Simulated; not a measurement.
Nb₂InSe: competing structures

Level of theory: DFT PBE, scalar-relativistic, plane waves, PAW. Settings: cutoff 420 eV, Γ-centred meshes spaced at most about 0.3 Å⁻¹, and about 0.25 Å⁻¹ or finer for metals (2π included), Gaussian smearing. No spin polarisation.

The zero of energy is the elements' standard structures at the same level; no fitted shifts are applied.

All energies are static (0 K, no zero-point motion). Only the structures computed here compete, so a lower one can exist. In P-6m2, P4/mmm, P6/mmm an odd number of electrons in the primitive cell allows no gap without spin; a larger cell or a magnetic state could open one. A magnetic state wasn't ruled out in cells without spin, among them P-6m2, P4/mmm, P6/mmm. The reference form of Se is held partly by dispersion forces, which this level lacks.

Invented guesses were relaxed alike, and ends that match in structure were merged. ΔE counts from the first row. Coordination counts In or Nb atoms around Se (for each partner element, those within 1.25 times its shortest distance or 1.15 times the sum of covalent radii, where it is the nearest in units of that sum or under 1.3). The ends were matched against large subsets of the Crystallography Open Database and the Materials Project, so a missing match doesn't prove that a structure is unreported.

| # | reached from | type and space group | atoms | Å³/atom | coordination | ΔE (meV/atom) | gap on mesh (eV) | in databases |
| --- | --- | --- | --- | --- | --- | --- | --- | --- |
| 1 | Mn2SbAs type (P-6m2) | P-6m2 (No. 187) | 4 | 19.0 | Se 6 | 0 | 0.00 | no match |
| 2 | ZnCdPt2 type (P4/mmm) | P4/mmm (No. 123) | 4 | 18.5 | Se 8 | 148 | 0.00 | no match |
| 3 | random cell | P6/mmm (No. 191) | 4 | 28.2 | Se 2 | 1493 | 0.00 | no match |

The lowest: Space group P-6m2 (No. 187), hexagonal, a = 3.222 Å, c = 8.468 Å. Around Nb lie 3 Se at 2.63 Å, 3 In at 3.02 Å and 6 Nb at 3.22 Å; In is surrounded by 6 Nb at 3.02 Å and 6 In at 3.22 Å; around Se lie 6 Nb at 2.63 Å and 6 Se at 3.22 Å. Its energy over the elements is −0.27 eV/atom. Whether it is stable depends on the other phases of the system, which aren't compared here. An observed structure of this formula, if there is one, may be missing.

```cif
data_structure
_symmetry_space_group_name_H-M 'P-6m2'
_symmetry_Int_Tables_number 187
_cell_length_a 3.2221
_cell_length_b 3.2221
_cell_length_c 8.4681
_cell_angle_alpha 90.000
_cell_angle_beta 90.000
_cell_angle_gamma 120.000
_cell_volume 76.14
loop_
_atom_site_label
_atom_site_type_symbol
_atom_site_symmetry_multiplicity
_atom_site_Wyckoff_symbol
_atom_site_fract_x
_atom_site_fract_y
_atom_site_fract_z
_atom_site_occupancy
Nb1 Nb 2 i 0.66667 0.33333 0.71917 1
In1 In 1 a 0.00000 0.00000 0.00000 1
Se1 Se 1 d 0.33333 0.66667 0.50000 1
```

The second: Space group P4/mmm (No. 123), tetragonal, a = 3.146 Å, c = 7.498 Å. Nb has 4 Se at 2.74 Å, 4 In at 3.09 Å and 5 Nb at 3.15–3.20 Å; In is surrounded by 8 Nb at 3.09 Å and 4 In at 3.15 Å; Se is surrounded by 8 Nb at 2.74 Å and 4 Se at 3.15 Å. Counting In or Nb atoms around Se, the first has Se 6 and the second has Se 8. Shaken at random and relaxed again, row 1 came back. Cells without such a test can be saddle points.

```cif
data_structure
_symmetry_space_group_name_H-M 'P4/mmm'
_symmetry_Int_Tables_number 123
_cell_length_a 3.1455
_cell_length_b 3.1455
_cell_length_c 7.4976
_cell_angle_alpha 90.000
_cell_angle_beta 90.000
_cell_angle_gamma 90.000
_cell_volume 74.18
loop_
_atom_site_label
_atom_site_type_symbol
_atom_site_symmetry_multiplicity
_atom_site_Wyckoff_symbol
_atom_site_fract_x
_atom_site_fract_y
_atom_site_fract_z
_atom_site_occupancy
Nb1 Nb 2 h 0.50000 0.50000 0.28675 1
In1 In 1 a 0.00000 0.00000 0.00000 1
Se1 Se 1 b 0.00000 0.00000 0.50000 1
```

Some structure types and database cells were kept out of the candidates from the start, so a known form may be missing.
